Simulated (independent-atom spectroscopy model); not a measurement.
Simulated ion backscattering from a thin film (Rutherford cross sections with L'Ecuyer screening, mean atomic weights, no energy loss or resonances); ideal resolution, and atoms about as light as the ion give no peak. Conditions: 2 MeV ⁴He ions, scattering angle 165°.

Question: Which composition gives this spectrum?

| energy (keV) | relative intensity |
| --- | --- |
| 862 | 14.6 |
| 1610 | 100.0 |

In this model the signal per atom, relative to the largest, is 0.0732 for the peak at 862, 1.00 for the peak at 1610.

A. Ge₃F₈
B. GeF₂
C. Ge₂F₃
D. Ge₂F

Answer: B. Assignments: 862 F, 1610 Ge. Intensity over signal per atom gives F 14.6/0.0732 ≈ 200, Ge 100.0/1.00 ≈ 100, in the ratio 2 : 1.
